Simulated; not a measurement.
Here is the system:

Mg2Ge (anti-fluorite)

```xyz
3
Lattice="0.0000 3.2106 3.2106 3.2106 0.0000 3.2106 3.2106 3.2106 0.0000" Properties=species:S:1:pos:R:3 pbc="T T T"
Ge     0.0000     0.0000     0.0000
Mg     1.6053     1.6053     1.6053
Mg     4.8159     4.8159     4.8159
```

The atoms are displaced by Q × the pattern below (from a DFPT mode at Γ, largest move 1; Q in Å), at fixed cell. It is one choice among 3 degenerate patterns.

```
atom      x      y       z
----  -----  -----  ------
Ge1   0.000  0.000  -0.669
Mg2   0.000  0.000   1.000
Mg3   0.000  0.000   1.000
```

Level of theory: PBE (plane waves to 420 eV, PAW, scalar-relativistic). k mesh 9×9×9 (Γ-centred), Fermi-Dirac smearing 0.05 eV. Energies are smeared free energies. Mg2Ge was relaxed with its symmetry unable to fall. ΔE is measured from the undisplaced structure.

The scan covers Q from -0.100 to 0.100 Å in 13 points.

Q: Is this a single well or a double well?

A: A single well with its minimum at or next to zero displacement.

Q: Is the energy the same for equal positive and negative displacements?

A: Even: the same for both signs.

Q: Which space group does the distorted structure have?

A: I4mm (No. 107), lowered from Fm-3m.

Q: What is the energy change at Q = 0.100 Å?

A: 64.3 meV/cell.

Q: What harmonic wavenumber does the curvature at Q = 0 give?

A: 208 cm⁻¹.

(For displaced atoms, the force is minus the slope of the energy, and its curvature is a force constant, which sets phonon frequencies.)
